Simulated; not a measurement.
Si$_{3}$N$_{4}$ in space group Fd-3m (No. 227; Si on 16c, Si on 8b, N on 32e) at seven volumes, r²SCAN in a plane-wave PAW code, atoms relaxed at each in a fixed cubic cell. One row is withheld.

```tsv
V (Å³/atom)	P (GPa)	gap on the k-mesh (eV)
7.506	?	?
7.754	22.60	4.31
8.001	10.45	4.17
8.248	0.02	4.03
8.496	-8.93	3.90
8.743	-16.60	3.78
8.991	-23.15	3.66
```

Question: Fit the shown pressures and predict the withheld one.

Answer: P = (3/2)B₀(x^(7/2) − x^(5/2))[1 + (3/4)(B′ − 4)(x − 1)] with x = (V₀/V)^(2/3). Least squares on the six rows gives V₀ = 8.249 Å³/atom, B₀ = 321 GPa, B′ = 4.16. At V = 7.506, x = 1.0649 and P = 36.89 GPa. The run itself gave 36.74 GPa.

Question: Do the same for the gap.

Answer: A parabola in y = ln(V/V₀) gives E_g = 4.03 + (-4.4)y + (2)y² eV; at y = -0.0944 that is 4.46 eV. The run gave 4.45 eV.

The cell was relaxed with r²SCAN under the symmetry of its start; phonons on a q-mesh show no instability.

Potentials: the later of the program's two PAW sets.
